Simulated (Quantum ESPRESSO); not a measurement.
**CaTiF6 (R-3m) under strain**

```yaml
crystal:
  lattice:
    - [2.91224, 1.68139, 4.78118]
    - [-2.91224, 1.68139, 4.78118]
    - [0.00000, -3.36277, 4.78118]
  atoms:
    - { symbol: Ca, position: [0.50000, 0.50000, 0.50000] }
    - { symbol: Ti, position: [0.00000, 0.00000, 0.00000] }
    - { symbol: F, position: [0.77213, 0.77213, 0.22862] }
    - { symbol: F, position: [0.22787, 0.22787, 0.77138] }
    - { symbol: F, position: [0.22862, 0.77213, 0.77213] }
    - { symbol: F, position: [0.77138, 0.22787, 0.22787] }
    - { symbol: F, position: [0.77213, 0.22862, 0.77213] }
    - { symbol: F, position: [0.22787, 0.77138, 0.22787] }
```
The cell was made here from a computed Materials Project entry: atoms relaxed in the unchanged cell (PBE without dispersion, pw.x of a modified build of Quantum ESPRESSO, symmetry kept). The parent is CaTiF6 in R-3m; whether this form has been observed was not checked. Stability against distortions was not tested. The run has no spin polarisation.

The last row's change in full: strained by +2 % along the unique axis and by -1 % across it, atoms relaxed (PBE, pw.x of Quantum ESPRESSO); the other rows go along the same path.

Method: field gradients by the PAW reconstruction of the field gradient on a scalar-relativistic PBE ground state (Quantum ESPRESSO, JTH datasets), 22.5 Ha, k-mesh 5×5×5 through Γ. Values are those of the named site's first atom. Cores are frozen. Against all-electron runs on small test molecules, this scheme's |Vzz| missed by −6 to +4 % (−29 % in KF) on F. Ca, Ti had no test against all-electron runs.

Unchanged cell: Vzz Ca (a.u.) = -0.014, Vzz Ti (a.u.) = -0.002.

Q: How do these values move along the path (axial strain (%): -2, +2)?

A: 
```json
[
 {"axial strain (%)": "-2", "Vzz Ca (a.u.)": "0.057", "Vzz Ti (a.u.)": "0.022"},
 {"axial strain (%)": "0", "Vzz Ca (a.u.)": "-0.014", "Vzz Ti (a.u.)": "-0.002"},
 {"axial strain (%)": "+2", "Vzz Ca (a.u.)": "-0.081", "Vzz Ti (a.u.)": "-0.036"}
]
```

As single numbers, gradients under 0.02 a.u. lie near what cutoff and mesh leave (some 0.003 a.u. in our sweeps); these rows share cutoff and mesh counts, so their differences are steadier.
